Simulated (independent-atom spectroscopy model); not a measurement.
Calculated: angle-resolved photoelectron peak ratio of a uniform film on a substrate, with effective attenuation lengths from TPP-2M inelastic mean free paths (nominal band gaps) corrected for elastic scattering by the single-scattering albedo, Dirac-Hartree-Slater cross sections, magic-angle geometry in the dipole approximation. Angles are from the surface normal. Film BaTiO₃ (5.36 g/cm³) on SiO₂ (2.2 g/cm³), photon energy 9251.7 eV, peaks Ba 2p3/2 (film) and Si 1s (substrate).

Attenuation lengths: 5.48 nm for the film peak in the film, 9.43 nm for the substrate peak in the film and 15.2 nm in the substrate.

Task: The model is R = R∞·[1 − exp(−d/(L_f cos θ))]/exp(−d/(L_s cos θ)), with L_f and L_s the lengths of the film and substrate peaks in the film, and R∞ = 2.416 the ratio of the two bulk signals. How thick is the film?

```
emission angle (°)  film/substrate ratio
                 0                  1.45
                10                  1.47
                20                  1.55
                30                  1.69
                40                  1.94
                45                  2.12
                50                  2.36
                55                  2.69
```

Result: d = 3.1 nm. At normal emission 1 − exp(−d/L_f) = 0.432 and exp(−d/L_s) = 0.720, which gives R ≈ 1.45.
